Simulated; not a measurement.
Relaxed-ion elastic tensor of C in space group P4_2/mmc (No. 131; C on 2e, C on 4i) in GPa (Voigt order), PBEsol in a plane-wave PAW code; density 3.01 g/cm³, 6.63 Å³ per atom.

```
      1     2     3     4     5     6
-  ----  ----  ----  ----  ----  ----
1   732  51.9   105   0.0   0.0   0.0
2  51.9   732   105   0.0   0.0   0.0
3   105   105  1170   0.0   0.0   0.0
4   0.0   0.0   0.0  77.1   0.0   0.0
5   0.0   0.0   0.0   0.0  77.1   0.0
6   0.0   0.0   0.0   0.0   0.0  67.4
```

Q: Is the crystal mechanically stable?

A: Yes: the smallest eigenvalue of C is 67.4 GPa.

Q: Work out the Voigt, Reuss and Hill averages.

A: K_V = 351, K_R = 331, K_H = 341; G_V = 203, G_R = 109, G_H = 156 GPa.

Q: Give Young's modulus, Poisson's ratio, Pugh's ratio and the universal anisotropy index.

A: E = 9KG/(3K + G) = 405 GPa; ν = 0.30; K/G = 2.19 (ductile by the Pugh limit of 1.75); A_U = 5G_V/G_R + K_V/K_R − 6 = 4.40.

Q: Estimate the sound speeds and the Debye temperature.

A: v_l = √((K + 4G/3)/ρ) = 13500 m/s, v_t = √(G/ρ) = 7200 m/s, mean 8040 m/s; Θ = (h/k)(3n/4πV)^(1/3) v_m = 1270 K.

Q: Solve the Christoffel equation for the three sound speeds along x, y, z.

A: Eigenvalues of C_ijkl n_j n_l equal ρv². In km/s, slowest first: x 4.73, 5.07, 15.61; y 4.73, 5.07, 15.61; z 5.07, 5.07, 19.76.

Q: How much does each axis shrink under pressure?

A: Linear compressibilities β_i = Σ_j S_ij (j = 1 to 3): x 1.2, y 1.2, z 0.64 per TPa.

The start of the workflow was typed in or built on a structure type; neither database checked (COD, Materials Project) lists it. It is not the phase usual at ambient conditions (space group No. 194, 227). The cell was relaxed with PBEsol under the symmetry of its start; of distortions, only those at the zone centre were tested. As this level gives no gap, shear constants depend on the k-mesh and smearing (Fermi–Dirac, 0.1 eV here).

Potentials: the earlier of the program's two PAW sets. The files were generated under PBE; for other functionals the program regenerates the frozen cores, and for LDA and PBEsol the local potential too.
